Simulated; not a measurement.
Ga:
```cif
data_Ga2
_chemical_formula_sum 'Ga2'
_space_group_name_H-M_alt 'P 1'
_space_group_IT_number 1
_cell_length_a 2.70077
_cell_length_b 3.25995
_cell_length_c 4.15181
_cell_angle_alpha 90.000
_cell_angle_beta 108.853
_cell_angle_gamma 90.000
loop_
_space_group_symop_operation_xyz
  'x, y, z'
loop_
_atom_site_label
_atom_site_type_symbol
_atom_site_fract_x
_atom_site_fract_y
_atom_site_fract_z
_atom_site_occupancy
Ga1 Ga 0.86178 0.25000 0.23283 1
Ga2 Ga 0.13822 0.75000 0.76717 1
```

Relaxed with LDA.

### Question
Which orbitals make up the states near the Fermi level at the LDA level (PAW)?

### Answer
Within 0.5 eV of the Fermi level: Ga 4p 72 %, Ga 4s 26 %. Projections are on Löwdin-orthogonalised atomic valence shells; empty p or d shells of many metals are not among them.

### Question
Tabulate the density of states.

### Answer
States/eV per cell of 2 atoms, in 0.25 eV bins, energy from the Fermi level.

```
E (eV)  total  Ga 4p  Ga 4s  Ga 3d
------  -----  -----  -----  -----
-7.85    0.44   0.23   0.20   0.00
-7.60    0.47   0.25   0.21   0.00
-7.35    0.48   0.25   0.22   0.00
-7.10    0.50   0.26   0.23   0.01
-6.85    0.52   0.27   0.25   0.01
-6.60    0.55   0.27   0.27   0.01
-6.35    0.60   0.28   0.31   0.01
-6.10    0.63   0.28   0.35   0.01
-5.85    0.59   0.26   0.32   0.01
-5.60    0.55   0.25   0.29   0.01
-5.35    0.53   0.24   0.28   0.00
-5.10    0.56   0.27   0.28   0.00
-4.85    0.55   0.27   0.27   0.00
-4.60    0.55   0.29   0.26   0.00
-4.35    0.56   0.31   0.25   0.00
-4.10    0.56   0.32   0.24   0.00
-3.85    0.58   0.35   0.23   0.00
-3.60    0.60   0.37   0.22   0.00
-3.35    0.62   0.40   0.22   0.00
-3.10    0.62   0.41   0.21   0.00
-2.85    0.66   0.45   0.20   0.00
-2.60    0.69   0.50   0.19   0.00
-2.35    0.64   0.48   0.16   0.00
-2.10    0.66   0.51   0.14   0.00
-1.85    0.82   0.62   0.19   0.00
-1.60    0.82   0.62   0.19   0.00
-1.35    0.80   0.60   0.19   0.00
-1.10    0.78   0.58   0.18   0.00
-0.85    0.71   0.53   0.17   0.00
-0.60    0.62   0.46   0.15   0.00
-0.35    0.61   0.45   0.15   0.00
-0.10    0.64   0.47   0.16   0.00
0.15     0.66   0.47   0.18   0.00
0.40     0.76   0.52   0.22   0.00
0.65     0.83   0.55   0.26   0.00
0.90     0.79   0.53   0.23   0.00
1.15     0.78   0.54   0.21   0.00
1.40     0.81   0.58   0.20   0.00
1.65     0.85   0.62   0.20   0.00
1.90     0.92   0.67   0.21   0.00
2.15     1.00   0.75   0.21   0.00
2.40     0.99   0.75   0.20   0.00
2.65     0.92   0.70   0.18   0.00
2.90     0.90   0.68   0.18   0.00
3.15     0.86   0.66   0.17   0.00
3.40     0.85   0.65   0.16   0.00
3.65     0.84   0.64   0.16   0.00
3.90     0.80   0.61   0.15   0.00
4.15     0.78   0.59   0.15   0.00
4.40     0.78   0.59   0.14   0.00
4.65     0.80   0.61   0.14   0.00
```

Space group P2_1/m. The first step of the workflow began from a Materials Project structure, measured or hypothetical; the Crystallography Open Database files this formula in space group No. 63, but the cells were not matched. It is not the phase usual at ambient conditions (space group No. 64). The cell lies within 0.08 Å of space group Cmcm, so the lower symmetry may be a remainder of the relaxation. Symmetry was held in the LDA relaxation; its stability against distortions is not shown here. Spin–orbit coupling is left out wherever it is not named.

Potentials: the earlier of the program's two PAW sets. The files were generated under PBE; for other functionals the program regenerates the frozen cores, and for LDA and PBEsol the local potential too.
